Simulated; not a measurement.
ZnSnP2 (chalcopyrite)

```yaml
crystal:
  lattice:
    - [-2.81086, 2.81086, 5.64074]
    - [2.81086, -2.81086, 5.64074]
    - [2.81086, 2.81086, -5.64074]
  atoms:
    - { symbol: Zn, position: [0.75000, 0.25000, 0.50000] }
    - { symbol: Zn, position: [0.00000, 0.00000, 0.00000] }
    - { symbol: Sn, position: [0.25000, 0.75000, 0.50000] }
    - { symbol: Sn, position: [0.50000, 0.50000, 0.00000] }
    - { symbol: P, position: [0.10053, 0.12500, 0.47553] }
    - { symbol: P, position: [0.64947, 0.62500, 0.52447] }
    - { symbol: P, position: [0.37500, 0.89947, 0.02447] }
    - { symbol: P, position: [0.87500, 0.35053, 0.97553] }
```

The slice is a (001) plane (indices of the conventional cell) through the point (0.750, 0.250, 0.500) (fractional), spanned by u = [101] and v = [011] in vectors of this cell: u (5.62 Å) and v (5.62 Å, at 90° to u). It covers one period; positions are fractions (u, v).

Computed with PBEsol (plane waves to 420 eV, PAW, scalar-relativistic). k mesh 8×8×8. These are valence fields of a PAW run, semicore shells included where kept as valence: close to a nucleus they are smooth pseudo fields. Relaxed ZnSnP2 has the space group of a phase filed in the COD or a table of measured cells, and wasn't matched to it further. ZnSnP2 was relaxed with its symmetry unable to fall.

Problem. Around which element is the density of the lowest conduction band (whole band as if filled, smooth part) largest on this plane?

Solution. Sn. Mean over a disc round each atom, of radius 0.45 times the shortest bond: Sn 0.029, Zn 0.005 e/Å³.

Problem. Predict the map of the electrostatic potential energy of an electron, from the cell's mean on the slice.

Solution. 
| v \ u | 0.00 | 0.12 | 0.25 | 0.38 | 0.50 | 0.62 | 0.75 | 0.88 |
|---|---|---|---|---|---|---|---|---|
| 0.88 | x | x | 5.9 | 7.0 | 6.9 | 6.5 | 5.5 | x |
| 0.75 | 5.5 | 5.5 | 5.2 | 4.4 | 2.7 | 4.1 | 5.2 | 5.9 |
| 0.62 | 7.3 | 6.5 | 4.1 | x | x | x | 4.4 | 7.0 |
| 0.50 | 7.5 | 6.9 | 2.7 | x | x | x | 2.7 | 6.9 |
| 0.38 | 7.3 | 7.0 | 4.4 | x | x | x | 4.1 | 6.5 |
| 0.25 | 5.5 | 5.9 | 5.2 | 4.1 | 2.7 | 4.4 | 5.2 | 5.5 |
| 0.12 | x | x | 5.5 | 6.5 | 6.9 | 7.0 | 5.9 | x |
| 0.00 | x | x | 5.5 | 7.3 | 7.5 | 7.3 | 5.5 | x |

Values: electrostatic potential energy of an electron, from the cell's mean, in eV. Points within 1 Å of a nucleus are blanked (x), as the pseudised field means little there. Values under -1 eV are set to -1. The zero, the cell's mean, hangs on the PAW cores.
